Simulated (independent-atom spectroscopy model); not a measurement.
X-ray reflectivity of Sc / Pt / La / Si

Simulated: specular X-ray reflectivity by Parratt recursion with Névot-Croce roughness and Henke factors; no beam divergence or background; θ is the grazing angle of incidence, not 2θ. Photon energy 8047.8 eV; layers from the top.

```
layer  density (g/cm³)  thickness (nm)  roughness of its top (nm)
   Sc             2.97            9.98                       0.99
   Pt            19.54            5.68                       0.25
   La             6.05            19.7                       0.63
   Si             2.33       substrate                       0.26
```

(θ (°), log₁₀ R): (0.080, -0.02), (0.110, -0.03), (0.140, -0.04), (0.170, -0.05), (0.200, -0.06), (0.230, -0.08), (0.260, -0.11), (0.290, -0.14), (0.320, -0.18), (0.350, -0.24), (0.380, -0.29), (0.410, -0.31), (0.440, -0.31), (0.470, -0.33), (0.500, -0.36), (0.530, -0.40), (0.560, -0.45), (0.590, -0.54), (0.620, -0.68), (0.650, -0.84), (0.680, -0.98), (0.710, -1.09), (0.740, -1.22), (0.770, -1.40), (0.800, -1.63), (0.830, -1.85), (0.860, -1.99), (0.890, -2.17), (0.920, -2.51), (0.950, -2.98), (0.980, -2.80), (1.010, -2.53), (1.040, -2.48), (1.070, -2.55), (1.100, -2.60), (1.130, -2.51), (1.160, -2.39), (1.190, -2.34), (1.220, -2.38), (1.250, -2.48)

The reflectivity stays below one half from 0.41° on. Away from its ends the grid shows 2 minima deeper than 0.02 in log₁₀ R, and log₁₀ R is -2.5 at 1.25°.
